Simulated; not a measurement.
Si in space group Fd-3m (No. 227; Si on 8a, Si on 32e, Si on 96g) under volume change, PBEsol in a plane-wave PAW code, atoms relaxed at each volume in a fixed cubic cell.

```
V (Å³/atom)  E − E(relaxed) (meV/atom)  P (GPa)  gap on the k-mesh (eV)
-----------  -------------------------  -------  ----------------------
20.928                               …        …                       …
21.618                            18.9     4.62                    0.31
22.308                               …        …                       …
22.998                             0.0     0.00                    0.44
23.688                             4.0    -1.82                    0.48
24.378                            15.3    -3.38                    0.49
25.067                            32.8    -4.69                    0.50
```

**Question.** Fill in the missing entries.

**Answer.** 
- 20.928, E − E(relaxed) (meV/atom): 44.9
- 20.928, P (GPa): 7.54
- 20.928, gap on the k-mesh (eV): 0.23
- 22.308, E − E(relaxed) (meV/atom): 4.5
- 22.308, P (GPa): 2.13
- 22.308, gap on the k-mesh (eV): 0.38

**Question.** What does a third-order Birch–Murnaghan fit give for V₀, B₀ and B′?

**Answer.** V₀ = 23.00 Å³/atom, B₀ = 65.5 GPa, B′ = 4.3.

**Question.** How does the gap respond to pressure near equilibrium?

**Answer.** dE_g/d ln V ≈ 1.5 eV, so dE_g/dP = −(dE_g/d ln V)/B₀ ≈ -23 meV/GPa (for the gap sampled on this mesh).

The first step of the workflow began from a Materials Project structure, measured or hypothetical. Its sites differ from those of the usual phase in this space group: another stacking or structure type. Symmetry was held in the PBEsol relaxation; its stability against distortions is not shown here.

Potentials: the later of the program's two PAW sets.
